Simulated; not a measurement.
Consider the following.

YOF:
```
CELL_PARAMETERS angstrom
      1.89566     1.09446     6.31167
     -1.89566     1.09446     6.31167
      0.00000    -2.18892     6.31167
ATOMIC_POSITIONS crystal
  Y  0.74107 0.74107 0.74107
  Y  0.25893 0.25893 0.25893
  O  0.62164 0.62164 0.62164
  O  0.37836 0.37836 0.37836
  F  0.13013 0.13013 0.13013
  F  0.86987 0.86987 0.86987
```

This is the HSE06-relaxed structure. Tensor components refer to the Cartesian frame of this cell.

**Question.** All from plane-wave PAW HSE06, unless another level is named. Estimate the band gap.

**Answer.** 6.65 eV (smallest direct gap 6.65 eV).

**Question.** And the conduction-band minimum?

**Answer.** off the standard path, at k = (-0.021, 0.318, -0.354) in fractions of the reciprocal vectors.

**Question.** Predict the valence-band maximum.

**Answer.** off the standard path, at k = (-0.036, 0.292, -0.370) in fractions of the reciprocal vectors.

Space group R-3m. The first step of the workflow began from a Materials Project structure, measured or hypothetical; the Crystallography Open Database files this formula in space group No. 166, but the cells were not matched. Its standing as an ambient phase is unchecked. The cell was relaxed with HSE06 under the symmetry of its start; its stability against distortions is not shown here. The run is not spin-polarised. The hybrid was solved on a coarse mesh, the path and, where they were found, the r²SCAN edge points; its band edges are the extreme levels among these. Spin–orbit coupling is left out wherever it is not named.

Potentials: the earlier of the program's two PAW sets. The files were generated under PBE; for other functionals the program regenerates the frozen cores, and for LDA and PBEsol the local potential too.
